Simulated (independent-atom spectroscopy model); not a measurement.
## YbY₂Se₄: electron backscattering and penetration

Material: YbY₂Se₄, density 5.828 g/cm³ (from a DFT-relaxed cell). Monte Carlo simulation with 6000 electron tracks, free-atom Dirac elastic cross sections and the Joy-Luo stopping power; no straggling, secondaries or channelling.

Beam tilt 45° from the normal.

```tsv
beam (keV)	backscatter coefficient	mean exit energy / beam energy	depth holding 99 % of tracks (nm)	median deposition depth (nm)	radius holding 90 % of exits (nm)
2	0.44	0.72	49	12	26
30	0.48	0.77	3100	850	1800
50	0.48	0.78	7200	2000	4100
```

Run: 2.5 s of CPU time on 1 thread of Intel(R) Xeon(R) Processor @ 2.60GHz (shared host), peak memory 0.87 GiB.
